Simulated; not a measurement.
Here is the system:

BaTiO3:
```yaml
crystal:
  lattice:
    - [3.93514, 0.00000, 0.00000]
    - [0.00000, 3.93514, 0.00000]
    - [0.00000, 0.00000, 3.93514]
  atoms:
    - { symbol: Ba, position: [0.50000, 0.50000, 0.50000] }
    - { symbol: Ti, position: [0.00000, 0.00000, 0.00000] }
    - { symbol: O, position: [0.50000, 0.00000, 0.00000] }
    - { symbol: O, position: [0.00000, 0.50000, 0.00000] }
    - { symbol: O, position: [0.00000, 0.00000, 0.50000] }
```

This is the LDA-relaxed structure.

### Question
All from the unnamed program at the LDA level (PAW), unless another level is named. Estimate the electronic dielectric constant ε∞ (DFPT).

### Answer
6.72.

### Question
Next, the Born charges (a third of the trace)?

### Answer
Ba +2.78, Ti +7.35, O -3.38 e.

Space group Pm-3m (cubic perovskite). This is a known high-temperature phase of the composition, computed here at zero pressure and temperature. The cell was relaxed with LDA under the symmetry of its start. At this level the phase is dynamically unstable (imaginary phonons). No spin polarisation was allowed. Scalar-relativistic: spin–orbit coupling is off unless named, which matters more the heavier the elements.

Potentials: the earlier of the program's two PAW sets. The files were generated under PBE; for other functionals the program regenerates the frozen cores, and for LDA and PBEsol the local potential too.
